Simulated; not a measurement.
Data:

GaN:
```yaml
crystal:
  lattice:
    - [2.94008, 0.00000, 0.00000]
    - [-1.47004, 2.54619, 0.00000]
    - [0.00000, 0.00000, 2.65438]
  atoms:
    - { symbol: Ga, position: [0.00000, 0.00000, 0.00000] }
    - { symbol: N, position: [0.66667, 0.33333, 0.50000] }
```

This is the PBEsol-relaxed structure.

Task: All from the unnamed program at the PBEsol level (PAW), unless another level is named. Predict the electronic character.

Result: metallic (no gap).

Task: And the formation energy from the elements (no fitted shifts)?

Result: 338 meV/atom.

Task: Next, the density of states at the Fermi level?

Result: 0.26 states/eV per atom (mean over ±0.08 eV).

Task: Next, the gap with spin–orbit coupling?

Result: none (metallic).

Space group P-6m2. The cell is a constructed one: a structure type filled with these elements; neither database checked (COD, Materials Project) lists it. It is not the phase usual at ambient conditions (space group No. 186, 216). The PBEsol relaxation kept the symmetry of its start. At this level the phase is dynamically unstable (imaginary phonons). The references are the lowest solids computed at this level, not always the standard phases (solids in place of the gases). Spin–orbit coupling is left out wherever it is not named.

Potentials: the later of the program's two PAW sets.
